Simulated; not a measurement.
The cell is COD entry 1509562, as deposited and not checked against the literature; nothing was relaxed.

An input for Ti3Ag and the output that it gave: DFT, PBE, all-electron LAPW, scalar-relativistic.

```yaml
crystal:
  lattice:
    - [4.187, 0.0, 0.0]
    - [0.0, 4.187, 0.0]
    - [0.0, 0.0, 3.95]
  atoms:
    - { symbol: Ti, position: [0.0, 0.5, 0.5] }
    - { symbol: Ti, position: [0.5, 0.0, 0.5] }
    - { symbol: Ti, position: [0.5, 0.5, 0.0] }
    - { symbol: Ag, position: [0.0, 0.0, 0.0] }
kpoints:
  mp_grid: { grid: [10, 10, 10] }
  band_path:
    path:
      - [0.0, 0.0, 0.0]
      - [0.0, 0.5, 0.0]
      - [0.5, 0.5, 0.0]
      - [0.0, 0.0, 0.0]
      - [0.0, 0.0, 0.5]
      - [0.0, 0.5, 0.5]
      - [0.5, 0.5, 0.5]
      - [0.0, 0.0, 0.5]
      - [0.0, 0.5, 0.0]
    npoints: 8
scf:
  occupations: { method: fermi_dirac, width: 0.05 }
hamiltonian:
  xc: pbe
  pseudopotentials: { kind: all_electron, lapw: { basis_error: 0.001 } }
output:
  forces: true
  stress: true
  eigenvalues: true
  populations: true
  dos: { projected: true, de: 0.2, e_range: [-14, 8] }
```

What the program printed:

```
Ti: projections on atomic orbitals take those of the free atom 1s2 2s2 2p6 3s2 3p6 3d2 4s2, of charge +0.00 (hamiltonian.pseudopotentials.projection_atoms)
Ag: projections on atomic orbitals take those of the free atom 1s2 2s2 2p6 3s2 3p6 3d10 4s2 4p6 4d10 5s1, of charge +0.00 (hamiltonian.pseudopotentials.projection_atoms)
LAPW: plane waves up to 7.792 Å⁻¹, error target 1.0e-3 eV per atom; small_component_spin mean_spin; Ti in spheres of 1.410 Å, 12 of its electrons in bands, Dirac shells []; Ag in spheres of 1.469 Å, 19 of its electrons in bands, Dirac shells []
Engine: dft
Pseudopotentials: kind: all_electron
Pseudopotential: Ti, LAPW, valence charge 12, Koelling and Harmon's equation, gaussian nucleus
Pseudopotential: Ag, LAPW, valence charge 19, Koelling and Harmon's equation, gaussian nucleus
Functional definition: PBE
  parameter kappa = 0.804
  parameter beta = 0.06672455060314922
  exchange = pbe_x(kappa = kappa, mu = beta*pi^2/3)
  correlation = pbe_c(beta = beta)
Crystal: 4 atoms, lattice volume = 69.247 Å³
Basis set: ecut = 231.33779439785204 eV, 537 PW (Γ), exchange–correlation at level 2
Bands: 33, of which v1, the nominal top of the filled ones, is band 28 counted from 1 (27 counted from 0)
Symmetry: 16 space group operations
Space group: P4/mmm (ITA 123), of the structure as read, at distance tolerance 4.1e-5 Å
k-points: 126 of 1000
Non-local potential: Ti, projectors of the file, none
Non-local potential: Ag, projectors of the file, none
Initial density: superposition of atomic densities (chi_scale 0.1, normalization cell, long waves kept (reshape's long-wave potential 0.00 eV rms))
Initial wavefunctions: plane waves of lowest kinetic energy (no species holds an atomic orbital)
Functional: x = pbe(κ = 0.804, μ = 0.2195149727645171), c = pbe(β = 0.06672455060314922)
iter 1 solved again at ethr=8.76e-3 eV; its pass at ethr=1.00e-1 eV (dr2=4.82e0 eV) is discarded
SCF iter   1: F=—  HF=-214358.700655 eV  |F-HF|=—  |Δ(HF+E_count)|=         —  Δρ=5.20e-2  dr2=4.82e0  ethr=8.76e-3  ⟨swp⟩=2.0  Hψ=28862  notcnv=0
preconditioner: auto → Kerker (q_TF=auto, 2.626 Å⁻¹)  [metal: Δε(μ)=0.004 eV  Ē_g=3.374 eV  σ=0.050 eV  W_gap=0.02  n_scr=18 (ndim 8)  ℏωp=21.4 eV  f_vac=0.000  D(μ)=5.58/eV (n_scr^D=72)]
SCF iter   2: F=—  HF=-214359.605923 eV  |F-HF|=—  |Δ(HF+E_count)|=   9.05e-1  Δρ=3.78e-2  dr2=2.35e0  ethr=8.76e-3  ⟨swp⟩=3.0  Hψ=14573  notcnv=0
SCF iter   3: F=—  HF=-214356.172154 eV  |F-HF|=—  |Δ(HF+E_count)|=    3.43e0  Δρ=2.21e-2  dr2=8.55e-1  ethr=4.27e-3  ⟨swp⟩=3.0  Hψ=14147  notcnv=0
SCF iter   4: F=—  HF=-214356.056617 eV  |F-HF|=—  |Δ(HF+E_count)|=   1.16e-1  Δρ=1.59e-2  dr2=3.98e-1  ethr=1.55e-3  ⟨swp⟩=2.0  Hψ=13734  notcnv=0
SCF iter   5: F=—  HF=-214355.973074 eV  |F-HF|=—  |Δ(HF+E_count)|=         —  Δρ=8.12e-3  dr2=1.04e-1  ethr=7.24e-4  ⟨swp⟩=2.0  Hψ=13532  notcnv=0
the basis was enlarged: its passes take 437.2 KiB over the memory plan, 1 of 1 planned eigensolver slots
iter 6 solved again at ethr=1.66e-5 eV; its pass at ethr=1.90e-4 eV (dr2=9.15e-3 eV) is discarded
SCF iter   6: F=—  HF=-214355.947404 eV  |F-HF|=—  |Δ(HF+E_count)|=   2.57e-2  Δρ=2.54e-3  dr2=9.12e-3  ethr=1.66e-5  ⟨swp⟩=2.0  Hψ=22125  notcnv=0
SCF iter   7: F=—  HF=-214355.945216 eV  |F-HF|=—  |Δ(HF+E_count)|=   2.19e-3  Δρ=8.34e-4  dr2=1.25e-3  ethr=1.66e-5  ⟨swp⟩=2.9  Hψ=13320  notcnv=0
SCF iter   8: F=—  HF=-214355.944881 eV  |F-HF|=—  |Δ(HF+E_count)|=   3.35e-4  Δρ=2.27e-4  dr2=6.22e-5  ethr=2.28e-6  ⟨swp⟩=2.6  Hψ=13276  notcnv=0
SCF iter   9: F=—  HF=-214355.944864 eV  |F-HF|=—  |Δ(HF+E_count)|=   1.74e-5  Δρ=1.22e-4  dr2=1.52e-5  ethr=1.13e-7  ⟨swp⟩=3.0  Hψ=13432  notcnv=0
SCF iter  10: F=—  HF=-214355.944859 eV  |F-HF|=—  |Δ(HF+E_count)|=   4.73e-6  Δρ=6.25e-5  dr2=3.74e-6  ethr=2.76e-8  ⟨swp⟩=2.2  Hψ=13216  notcnv=0
SCF iter  11: F=—  HF=-214355.944859 eV  |F-HF|=—  |Δ(HF+E_count)|=   3.15e-7  Δρ=1.78e-5  dr2=5.01e-7  ethr=6.81e-9  ⟨swp⟩=2.0  Hψ=13188  notcnv=0
SCF iter  12: F=—  HF=-214355.944859 eV  |F-HF|=—  |Δ(HF+E_count)|=   2.91e-8  Δρ=9.66e-6  dr2=1.48e-7  ethr=9.12e-10  ⟨swp⟩=2.0  Hψ=13188  notcnv=0
SCF iter  13: F=-214355.944859 eV  HF=-214355.944859 eV  |F-HF|=2.63e-8  |Δ(HF+E_count)|=   3.09e-8  Δρ=3.52e-6  dr2=1.72e-8  ethr=2.68e-10  ⟨swp⟩=2.0  Hψ=13188  notcnv=0
SCF 1 converged in 13 iterations: F = -214355.944859 eV  dr2 = 1.72e-8
NSCF: frozen V_eff on 65 k-points
SCF converged after 13 iterations
Free energy (F): -214355.944859 eV
Harris-Foulkes:  -214355.944859 eV  (|F-HF|=2.63e-8)
Internal energy: -214355.877936 eV  (E = F + TS)
E sigma→0 (E₀):  -214355.911397 eV
Entropy (-TS):   -0.066923 eV (-16.731 meV/atom)
Fermi energy:    14.955930 eV
--- Per-component energies (eV) ---
  E_band       = -700.954869
  E_kinetic    = 221619.903636
  E_xc         = -7509.527407
  E_electrostatic = -428466.254165  (all electrons and nuclei)
  E_smearing   = -0.066923  (= −TS)
  E_closure    = 0.000000  (closes the sum)
  E_atoms      = -214333.447698  (free atoms, spherical and without spin; not in F)
  Σ components = -214355.944859   (vs F -214355.944859, Δ=0.00e0)
  Basis errors (estimates in eV, not in F): energy 1.7e-4 per atom: plane waves 1.2e-4 (6.0e-5 summed), levels above the bands 1.3e-18, relativity 2.3e-8, radial functions 5.0e-5, core shells 3.0e-7; eigenvalues (radial functions only) 1.2e-6; not estimated: angular momenta, meshes, grids; target (lapw.basis_error) 1.0e-3; muffin-tin radii Ti 1.410 Å, Ag 1.469 Å
--- Forces (eV/Å), atoms counted from 1 ---
  atom   1  Ti    -0.00000000    -0.00000000     0.00000000
  atom   2  Ti    -0.00000000     0.00000000     0.00000000
  atom   3  Ti     0.00000000    -0.00000000     0.00000000
  atom   4  Ag     0.00000000     0.00000000     0.00000000
  max |Σ_I F_I| component: 1.61e-29 eV/Å
--- Stress (GPa, compression-positive) ---
       -1.640708      -0.000000      -0.000000
       -0.000000      -1.640708      -0.000000
       -0.000000      -0.000000       0.767872
  P = ⅓ Tr σ = -0.8378 GPa (-8.378 kbar)
--- Band table (eV; the first three rows and the last of 126) ---
  k-point 0: bands = ["-77.5850", "-41.7813", "-41.6916", "-41.5885", "-41.0120", "-41.0084", "-41.0084", "-18.1988", "-18.1988", "-18.1776", "-17.9861", "-17.9498", "-17.9498", "-17.7281", "-17.7281", "-17.6643", "8.3259", "9.4336", "9.4793", "9.8346", "9.8346", "9.8466", "12.2046", "14.4413", "14.4413", "14.4778", "14.7376", "15.0175", "17.0365", "17.0365", "17.1926", "17.1926", "17.2357"]
  k-point 1: bands = ["-77.5850", "-41.7796", "-41.6915", "-41.5906", "-41.0116", "-41.0084", "-41.0084", "-18.1921", "-18.1921", "-18.1701", "-17.9876", "-17.9492", "-17.9492", "-17.7358", "-17.7358", "-17.6755", "8.4406", "9.4827", "9.5084", "9.8505", "9.8505", "9.8599", "12.2678", "14.4509", "14.4509", "14.4727", "14.7971", "14.8901", "16.4927", "16.4927", "17.1977", "17.5585", "17.5585"]
  k-point 2: bands = ["-77.5850", "-41.7750", "-41.6914", "-41.5962", "-41.0106", "-41.0084", "-41.0084", "-18.1738", "-18.1738", "-18.1486", "-17.9915", "-17.9471", "-17.9471", "-17.7574", "-17.7574", "-17.7066", "8.7708", "9.5850", "9.6254", "9.8935", "9.8935", "9.8952", "12.4305", "14.4586", "14.4592", "14.4592", "14.4701", "14.9733", "15.9772", "15.9772", "17.0996", "17.1064", "17.5122"]
  k-point 125: bands = ["-77.5850", "-41.7232", "-41.7232", "-41.6119", "-41.0133", "-41.0089", "-41.0089", "-18.2801", "-18.1988", "-18.1988", "-18.1925", "-17.8672", "-17.7661", "-17.7661", "-17.7634", "-17.6156", "9.5527", "9.5527", "9.5972", "10.2541", "10.3784", "11.4222", "13.8289", "13.8289", "14.0750", "15.0955", "15.1445", "15.1445", "15.4196", "15.6908", "15.7905", "15.7905", "17.1291"]
--- Löwdin populations: 4 sites ---
  site symbol       q [e]
     0     Ti     21.8874
     1     Ti     21.8874
     2     Ti     21.9162
     3     Ag     46.6749
  spilling = 0.005611 (of n_electrons = 113.000000)
```

Spin polarisation is left out, and whether a magnetic state lies lower isn't shown here.

The run behind this (4 atoms in its input) took 61 s (wall time) on one thread (processor not recorded). The program was a development build.
